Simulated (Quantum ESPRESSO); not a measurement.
Al2SiGaO5N, finding a planted mistake in a log

Simulated, not a measurement. The program is pw.x of Quantum ESPRESSO 7.5 (plane-wave density functional theory). The cell is made up: 10 atoms on a corundum lattice, with randomly drawn elements, strain and displacements, not relaxed. PseudoDojo standard norm-conserving files (v0.5 for PBE, v0.4.1 for LDA and PBEsol) set the functional; there is no spin polarisation, spin-orbit coupling or dispersion term, and the masses in the input are unused placeholders.

Intended input:

```
&control calculation='scf', pseudo_dir='./dojo.nc.sr.pbe.v0_5.standard.upf', outdir='./o', disk_io='medium', tprnfor=.true., tstress=.true. /
&system ibrav=0, nat=10, ntyp=5, nbnd=35, ecutwfc=84.00895049, nosym=.true., tot_charge=0,
 occupations='smearing', smearing='fd', degauss=0.0018374661
/
&electrons conv_thr=7.350e-09, electron_maxstep=60, /
ATOMIC_SPECIES
Al 1.0 Al.upf
Ga 1.0 Ga.upf
N 1.0 N.upf
O 1.0 O.upf
Si 1.0 Si.upf
CELL_PARAMETERS angstrom
2.4126 1.3929 4.373
-2.4126 1.3929 4.373
0.0 -2.7858 4.373
ATOMIC_POSITIONS angstrom
Al -0.0259 -0.0072 4.597
Al -0.0177 -0.0062 1.8386
Si -0.0049 0.0895 8.5454
Ga 0.0078 0.0416 11.1718
O -0.9114 1.3712 7.6541
O -0.6682 -1.5719 7.7003
O 1.6372 0.1644 7.5763
O 0.8772 -1.3431 5.3449
N 0.6965 1.5576 5.442
O -1.6329 -0.1449 5.4965
K_POINTS automatic
6 6 6 1 1 1
```

The log is shortened where brackets say so; the opening notice, blank lines, dates and the lines on written files are dropped, and the path of the files is cut. It prints rydbergs, bohrs and kilobars, and counts compression as positive stress. Where no state is partly filled, the Fermi energy that it prints is only some level between the filled and the empty states on the mesh, and need not lie in the true gap.

Log of the intended run:

```
     Program PWSCF v.7.5
     Parallel version (MPI & OpenMP), running on       1 processor cores
     Number of MPI processes:                 1
     Threads/MPI process:                     1
     [start-up lines left out]
     bravais-lattice index     =            0
     lattice parameter (alat)  =       9.7982  a.u.
     unit-cell volume          =     595.0214 (a.u.)^3
     number of atoms/cell      =           10
     number of atomic types    =            5
     number of electrons       =        58.00
     number of Kohn-Sham states=           35
     kinetic-energy cutoff     =      84.0090  Ry
     charge density cutoff     =     336.0358  Ry
     scf convergence threshold =      7.3E-09
     mixing beta               =       0.7000
     number of iterations used =            8  plain     mixing
     Exchange-correlation= PBE
                           (   1   4   3   4   0   0   0)
     [axes and pseudopotential details left out]
   Cartesian axes
     site n.     atom                  positions (alat units)
         1        Al     tau(   1) = (  -0.0049952  -0.0013886   0.8866007  )
         2        Al     tau(   2) = (  -0.0034137  -0.0011958   0.3546017  )
         3        Si     tau(   3) = (  -0.0009450   0.0172614   1.6481091  )
         4        Ga     tau(   4) = (   0.0015043   0.0080232   2.1546499  )
         5        O      tau(   5) = (  -0.1757772   0.2644566   1.4762085  )
         6        O      tau(   6) = (  -0.1288724  -0.3031646   1.4851188  )
         7        O      tau(   7) = (   0.3157587   0.0317070   1.4612036  )
         8        O      tau(   8) = (   0.1691812  -0.2590371   1.0308445  )
         9        N      tau(   9) = (   0.1343305   0.3004066   1.0495717  )
        10        O      tau(  10) = (  -0.3149294  -0.0279461   1.0600828  )
     number of k points=   108  Fermi-Dirac smearing, width (Ry)=  0.0018
     Number of k-points >= 100: set verbosity='high' to print them.
     Dense  grid:    61975 G-vectors     FFT dimensions: (  60,  60,  60)
     Estimated max dynamical RAM per process >      93.60 MB
     Initial potential from superposition of free atoms
     starting charge      57.9918, renormalised to      58.0000
     Starting wfcs are   45 randomized atomic wfcs
     total cpu time spent up to now is       26.6 secs
     per-process dynamical memory:    60.9 Mb
     Self-consistent Calculation
     iteration #  1     ecut=    84.01 Ry     beta= 0.70
     Davidson diagonalization with overlap
     ethr =  1.00E-02,  avg # of iterations =  3.1
     total cpu time spent up to now is      102.6 secs
     total energy              =    -356.56297454 Ry
     estimated scf accuracy    <       2.25732545 Ry
     iteration #  2     ecut=    84.01 Ry     beta= 0.70
     Davidson diagonalization with overlap
     ethr =  3.89E-03,  avg # of iterations =  2.7
     total cpu time spent up to now is      161.2 secs
     total energy              =    -357.23732493 Ry
     estimated scf accuracy    <       1.57984326 Ry
     [iterations 3 to 10 left out]
     iteration # 11     ecut=    84.01 Ry     beta= 0.70
     Davidson diagonalization with overlap
     ethr =  3.07E-11,  avg # of iterations =  2.0
     total cpu time spent up to now is      692.5 secs
     total energy              =    -357.52463218 Ry
     estimated scf accuracy    <          8.4E-09 Ry
     iteration # 12     ecut=    84.01 Ry     beta= 0.70
     Davidson diagonalization with overlap
     ethr =  1.45E-11,  avg # of iterations =  2.0
     total cpu time spent up to now is      757.6 secs
     End of self-consistent calculation
     Number of k-points >= 100: set verbosity='high' to print the bands.
     the Fermi energy is    12.1353 ev
!    total energy              =    -357.52463218 Ry
     estimated scf accuracy    <          3.7E-10 Ry
     smearing contrib. (-TS)   =       0.00000000 Ry
     internal energy E=F+TS    =    -357.52463218 Ry
     The total energy is F=E-TS. E is the sum of the following terms:
     one-electron contribution =     -99.48576060 Ry
     hartree contribution      =      97.70740155 Ry
     xc contribution           =     -98.53691825 Ry
     ewald contribution        =    -257.20935489 Ry
     convergence has been achieved in  12 iterations
     Forces acting on atoms (cartesian axes, Ry/au):
     atom    1 type  1   force =     0.02004902    0.07342674    0.01171244
     atom    2 type  1   force =    -0.02555125    0.03604916   -0.00539780
     atom    3 type  5   force =     0.02353171   -0.11810369    0.03163832
     atom    4 type  2   force =     0.03427014   -0.08049453    0.01824661
     atom    5 type  4   force =     0.00397167   -0.08241345    0.04629024
     atom    6 type  4   force =     0.00568666    0.09642585   -0.01016543
     atom    7 type  4   force =    -0.05412624    0.02501100    0.04874432
     atom    8 type  4   force =     0.03125036   -0.03320369   -0.00473004
     atom    9 type  3   force =    -0.01185463    0.02664773   -0.06215965
     atom   10 type  4   force =    -0.02722745    0.05665488   -0.07417902
     Total force =     0.268304     Total SCF correction =     0.000019
     Computing stress (Cartesian axis) and pressure
          total   stress  (Ry/bohr**3)                   (kbar)     P=       56.66
   0.00041814   0.00024185   0.00004127           61.51       35.58        6.07
   0.00024185   0.00031494  -0.00007784           35.58       46.33      -11.45
   0.00004127  -0.00007784   0.00042233            6.07      -11.45       62.13
     init_run     :     24.84s CPU     26.38s WALL (       1 calls)
     electrons    :    714.50s CPU    731.03s WALL (       1 calls)
     forces       :     11.95s CPU     12.05s WALL (       1 calls)
     stress       :     44.41s CPU     44.52s WALL (       1 calls)
     [timing details left out]
     PWSCF        :  13m16.23s CPU  13m36.25s WALL
     JOB DONE.
```

A second run was made from an input with one planted mistake. Its log:

```
     Program PWSCF v.7.5
     Parallel version (MPI & OpenMP), running on       4 processor cores
     Number of MPI processes:                 4
     Threads/MPI process:                     1
     [start-up lines left out]
     bravais-lattice index     =            0
     lattice parameter (alat)  =       9.7982  a.u.
     unit-cell volume          =     595.0214 (a.u.)^3
     number of atoms/cell      =           10
     number of atomic types    =            5
     number of electrons       =        58.00
     number of Kohn-Sham states=           35
     kinetic-energy cutoff     =      84.0090  Ry
     charge density cutoff     =     336.0358  Ry
     scf convergence threshold =      7.3E-09
     mixing beta               =       0.7000
     number of iterations used =            8  plain     mixing
     Exchange-correlation= PBESOL
                           (   1   4  10   8   0   0   0)
     [axes and pseudopotential details left out]
   Cartesian axes
     site n.     atom                  positions (alat units)
         1        Al     tau(   1) = (  -0.0049952  -0.0013886   0.8866007  )
         2        Al     tau(   2) = (  -0.0034137  -0.0011958   0.3546017  )
         3        Si     tau(   3) = (  -0.0009450   0.0172614   1.6481091  )
         4        Ga     tau(   4) = (   0.0015043   0.0080232   2.1546499  )
         5        O      tau(   5) = (  -0.1757772   0.2644566   1.4762085  )
         6        O      tau(   6) = (  -0.1288724  -0.3031646   1.4851188  )
         7        O      tau(   7) = (   0.3157587   0.0317070   1.4612036  )
         8        O      tau(   8) = (   0.1691812  -0.2590371   1.0308445  )
         9        N      tau(   9) = (   0.1343305   0.3004066   1.0495717  )
        10        O      tau(  10) = (  -0.3149294  -0.0279461   1.0600828  )
     number of k points=   108  Fermi-Dirac smearing, width (Ry)=  0.0018
     Number of k-points >= 100: set verbosity='high' to print them.
     Dense  grid:    61975 G-vectors     FFT dimensions: (  60,  60,  60)
     Estimated max dynamical RAM per process >     205.17 MB
     Estimated total dynamical RAM >     775.28 MB
     Initial potential from superposition of free atoms
     starting charge      57.9923, renormalised to      58.0000
     Starting wfcs are   45 randomized atomic wfcs
     total cpu time spent up to now is        8.4 secs
     per-process dynamical memory:   172.8 Mb
     Self-consistent Calculation
     iteration #  1     ecut=    84.01 Ry     beta= 0.70
     Davidson diagonalization with overlap
     ethr =  1.00E-02,  avg # of iterations =  3.1
     total cpu time spent up to now is       27.4 secs
     total energy              =    -355.87189673 Ry
     estimated scf accuracy    <       2.10040953 Ry
     iteration #  2     ecut=    84.01 Ry     beta= 0.70
     Davidson diagonalization with overlap
     ethr =  3.62E-03,  avg # of iterations =  2.9
     total cpu time spent up to now is       45.0 secs
     total energy              =    -356.49747838 Ry
     estimated scf accuracy    <       1.53243489 Ry
     [iterations 3 to 10 left out]
     iteration # 11     ecut=    84.01 Ry     beta= 0.70
     Davidson diagonalization with overlap
     ethr =  3.61E-11,  avg # of iterations =  2.0
     total cpu time spent up to now is      201.2 secs
     total energy              =    -356.77780951 Ry
     estimated scf accuracy    <          8.6E-09 Ry
     iteration # 12     ecut=    84.01 Ry     beta= 0.70
     Davidson diagonalization with overlap
     ethr =  1.48E-11,  avg # of iterations =  2.0
     total cpu time spent up to now is      215.6 secs
     End of self-consistent calculation
     Number of k-points >= 100: set verbosity='high' to print the bands.
     the Fermi energy is    11.9335 ev
!    total energy              =    -356.77780951 Ry
     estimated scf accuracy    <          2.6E-10 Ry
     smearing contrib. (-TS)   =       0.00000000 Ry
     internal energy E=F+TS    =    -356.77780951 Ry
     The total energy is F=E-TS. E is the sum of the following terms:
     one-electron contribution =     -99.33528969 Ry
     hartree contribution      =      97.12281632 Ry
     xc contribution           =     -97.35598125 Ry
     ewald contribution        =    -257.20935489 Ry
     convergence has been achieved in  12 iterations
     Forces acting on atoms (cartesian axes, Ry/au):
     atom    1 type  1   force =     0.01956032    0.07188228    0.01045446
     atom    2 type  1   force =    -0.02398958    0.03565352   -0.00383908
     atom    3 type  5   force =     0.02259959   -0.11621129    0.03230674
     atom    4 type  2   force =     0.03439973   -0.07889049    0.01625754
     atom    5 type  4   force =     0.00463954   -0.07940935    0.04507754
     atom    6 type  4   force =     0.00344964    0.09515324   -0.01107434
     atom    7 type  4   force =    -0.05158270    0.02250990    0.04687375
     atom    8 type  4   force =     0.03582741   -0.03273347   -0.00449544
     atom    9 type  3   force =    -0.01486696    0.03151204   -0.05979844
     atom   10 type  4   force =    -0.03003699    0.05053360   -0.07176273
     Total force =     0.262554     Total SCF correction =     0.000017
     Computing stress (Cartesian axis) and pressure
          total   stress  (Ry/bohr**3)                   (kbar)     P=       -4.24
   0.00000812   0.00024054   0.00005496            1.19       35.38        8.09
   0.00024054  -0.00010357  -0.00007592           35.38      -15.24      -11.17
   0.00005496  -0.00007592   0.00000908            8.09      -11.17        1.34
     init_run     :      7.84s CPU      8.12s WALL (       1 calls)
     electrons    :    206.32s CPU    207.23s WALL (       1 calls)
     forces       :      2.10s CPU      2.10s WALL (       1 calls)
     stress       :      7.44s CPU      7.44s WALL (       1 calls)
     [timing details left out]
     PWSCF        :   3m44.12s CPU   3m45.37s WALL
     JOB DONE.
```

Question: what was wrong in the second input?

Answer: the files are those of another functional. The input lines that differ, file-writing options aside:

```
- &control calculation='scf', pseudo_dir='./dojo.nc.sr.pbe.v0_5.standard.upf', outdir='./o', disk_io='medium', tprnfor=.true., tstress=.true. /
+ &control calculation='scf', pseudo_dir='./dojo.nc.sr.pbesol.v0_4_1.standard.upf', outdir='./o', disk_io='low', tprnfor=.true., tstress=.true. /
```

|  | intended run | run with the mistake |
| --- | --- | --- |
| free energy (eV) | -4864.370 | -4854.209 |
| smearing term -TS (eV) | 0.0000 | 0.0000 |
| pressure (GPa) | 5.67 | -0.42 |
| largest force component (eV/Å) | 3.037 | 2.988 |
| largest change of a force component (eV/Å) |  | 0.157 |
| iterations | 12 | 12 |

For scale, a rerun of the intended cell at 1437 eV and a 8 x 8 x 8 mesh moved values by no more than 0.003 eV in energy, 0.02 GPa in stress and 0.002 eV/Å in force. Files of another functional have another zero of energy, so the energy change says nothing on stability.